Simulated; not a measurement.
## How far is this LiTaF6 from the hull?

All numbers below come from DFT PBE, scalar-relativistic, plane waves, PAW. All cells share a 420 eV cutoff and Γ-centred k meshes spaced at most about 0.3 Å⁻¹ (2π included). No spin polarisation.

Formation energies are uncorrected and refer to the elements' standard structures at the same level (F₂ as a molecule).

Temperature and zero-point effects are left out. These runs have no spin–orbit coupling, which can matter for Ta.

The competitors are the elements and 4 reference phases of this chemical system (from databases or known types: LiF, LiTaF6, TaF3, TaF5), relaxed at the same level; other known phases may be missing.

The candidate was reached from: 6-connected net, bridging atoms on its edges, bridges bent.

```yaml
crystal:
  lattice:
    - [5.42796, 0.00000, 0.00000]
    - [-2.71398, 4.70076, 0.00000]
    - [0.00000, 0.00000, 5.14783]
  atoms:
    - { symbol: Li, position: [0.66667, 0.33333, 0.00000] }
    - { symbol: Ta, position: [0.33333, 0.66667, 0.50000] }
    - { symbol: F, position: [0.49211, 0.98422, 0.73585] }
    - { symbol: F, position: [0.49211, 0.50789, 0.73585] }
    - { symbol: F, position: [0.01578, 0.50789, 0.73585] }
    - { symbol: F, position: [0.49211, 0.98422, 0.26415] }
    - { symbol: F, position: [0.49211, 0.50789, 0.26415] }
    - { symbol: F, position: [0.01578, 0.50789, 0.26415] }
```

Question: Is it stable, and against what?

Answer: Not the lowest form: another structure of the same formula lies lower. Its formation energy is -3.165 eV/atom. The lowest competing phase at this composition is this:

```csv
phase,space group,source,share of atoms,ΔE_f (eV/atom)
LiTaF6,Fm-3m (No. 225),Materials Project,1.0000,-3.265
```

The candidate lies 100 meV/atom above this phase. The candidate matches no cell in the subsets of the Crystallography Open Database and the Materials Project at hand. It is metastable at best. Shaken at random and relaxed again it fell by 70 meV/atom, so it probably isn't a firm minimum.
